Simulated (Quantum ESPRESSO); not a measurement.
```xyz
10
Lattice="3.5547 0.0000 0.0000 -1.7773 3.0784 0.0000 0.0000 0.0000 12.6931" Properties=species:S:1:pos:R:3 pbc="T T T"
Y      0.0000     0.0000     6.3466
Y      0.0000     0.0000     0.0000
Sc     1.7773     1.0261     9.5198
Sc     0.0000     2.0523     3.1733
O      1.7773     1.0261     7.4098
O      0.0000     2.0523     5.2834
O      0.0000     2.0523     1.0632
O      1.7773     1.0261    11.6299
O      0.0000     0.0000     9.5198
O      0.0000     0.0000     3.1733
```
The cell was made here from a computed Materials Project entry: strained by +2 % along the unique axis and by -1 % across it, atoms relaxed (PBE without dispersion, pw.x of a modified build of Quantum ESPRESSO, symmetry kept). The parent is YScO3 in P6₃/mmc; whether this form has been observed was not checked. Stability against distortions was not tested. The run has no spin polarisation.

A lattice sum over point charges, one formal value an element (Y +3, Sc +3, O -2), with no Sternheimer factor, costs far less than a self-consistent run. Taken along the main axis of each site's self-consistent tensor, it gives:

```json
[
 {"site": "Y (atoms 1, 2)", "V along that axis, point charges (a.u.)": "0.020"},
 {"site": "Sc (atoms 3, 4)", "V along that axis, point charges (a.u.)": "-0.023"},
 {"site": "O2 (atoms 9, 10)", "V along that axis, point charges (a.u.)": "-0.121"}
]
```

How do the values of a PBE PAW density (pw.x of Quantum ESPRESSO, JTH datasets) with the all-electron reconstruction of Petrilli and co-workers compare?


```tsv
site	Vzz, PAW (a.u.)	PAW over point charges
Y	1.039	53
Sc	-0.392	17
O2	-0.261	2.2
```
  Cores are frozen. Against all-electron runs on small test molecules, this scheme's |Vzz| missed by −11 % on Sc, −2 to +6 % on O. Y had no test against all-electron runs.
